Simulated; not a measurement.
# CuAu-type RaMg

Method: PBEsol, scalar-relativistic; no spin polarisation; PAW, 600 eV, 8×8×8 k-mesh, Gaussian smearing of 0.05 eV; PAW files: the program's generated set soft_2.

```xyz
2
Lattice="4.3215 0.0000 0.0000 0.0000 4.3215 0.0000 0.0000 0.0000 4.5485" Properties=species:S:1:pos:R:3 pbc="T T T"
Ra    0.0000    0.0000    0.0000
Mg    2.1608    2.1608    2.2743
```

This is a trial structure made by placing the elements on a prototype's sites, so it needn't be the stable form.

The cell is relaxed to zero pressure at this level.

The cell has space group P4/mmm (read at 0.01 Å). In it the stress is 0.00, 0.00, 0.00, 0.00, 0.00, 0.00 GPa and the largest force component 0.000 eV/Å. Each change below starts from this cell, without further relaxation. Stress is in GPa, positive in compression, in the order xx, yy, zz, yz, xz, xy; energies are counted from the cell above and are free energies with the smearing's entropy, which match forces and stress in a metal.

Task: What happens when atom 2 (Mg) is moved by 0.12 Å along y?

Result: The energy changes by 12.1 meV per cell, and the force on it along the shift is -0.201 eV/Å (−F/u = 1.68 eV/Å²). Stress: 0.06, -0.01, 0.08, 0.00, 0.00, 0.00.
```tsv
atom	Fx (eV/Å)	Fy	Fz
Ra1	0.000	0.201	0.000
Mg2	0.000	-0.201	0.000
```
In a harmonic crystal the energy would rise by −½F·u = ½ × 1.68 × 0.12² eV = 12.1 meV, which matches.

Task: What stress follows from an engineering strain of 1 % in zz, atoms carried along?

Result: -0.12, -0.12, -0.24, 0.00, 0.00, 0.00 GPa; the energy changes by 0.6 meV per cell.
The change of the stress over the strain gives a clamped-atom stiffness of about 24 GPa for this component, a secant value that lies under the elastic constant in tension and over it in compression, by several per cent for each per cent of strain.

No spin–orbit coupling, a notable omission for heavy elements.

Time and hardware: 3 timed runs behind this (PBEsol single point; inputs of 2 atoms) took 3.2 to 9.1 s of wall time each, on 4 threads (processor not recorded). The program was a development build.
